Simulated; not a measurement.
A starting guess for CdGaO3:

```xyz
5
Lattice="3.8798 0.0000 0.0000 0.0000 3.8798 0.0000 0.0000 0.0000 4.2861" Properties=species:S:1:pos:R:3 pbc="T T T"
Ga     1.9399     1.9399     2.4967
Cd     0.0000     0.0000     0.5297
O      0.0000     1.9399     2.1180
O      1.9399     0.0000     2.1180
O      1.9399     1.9399     4.2680
```

What pressure and largest force component does r²SCAN+D4 in a plane-wave PAW code find here?

-11.6 GPa and 2.01 eV/Å.

Cell and atoms are relaxed under the start's symmetry. What changes?

The volume shrinks by 6.6 % and the energy changes by -172 meV/atom; space group P4mm. Structure at the end of this first relaxation, on a coarse k-mesh:
```xyz
5
Lattice="3.4441 0.0000 0.0000 0.0000 3.4441 0.0000 0.0000 0.0000 5.0776" Properties=species:S:1:pos:R:3 pbc="T T T"
Ga     1.7221     1.7221     3.1793
Cd     0.0000     0.0000     0.7233
O      0.0000     1.7221     2.3815
O      1.7221     0.0000     2.3815
O      1.7221     1.7221     4.9940
```

The start of the workflow was typed in or built on a structure type; neither database checked (COD, Materials Project) lists it. Its standing as an ambient phase is unchecked. The r²SCAN+D4 relaxation kept the symmetry of its start; whether a distortion lowers the energy is not shown. No magnetic moments were set, though the cell has an odd number of electrons (51); a magnetic state may lie lower.

Potentials: the earlier of the program's two PAW sets. The files were generated under PBE; for other functionals the program regenerates the frozen cores, and for LDA and PBEsol the local potential too.
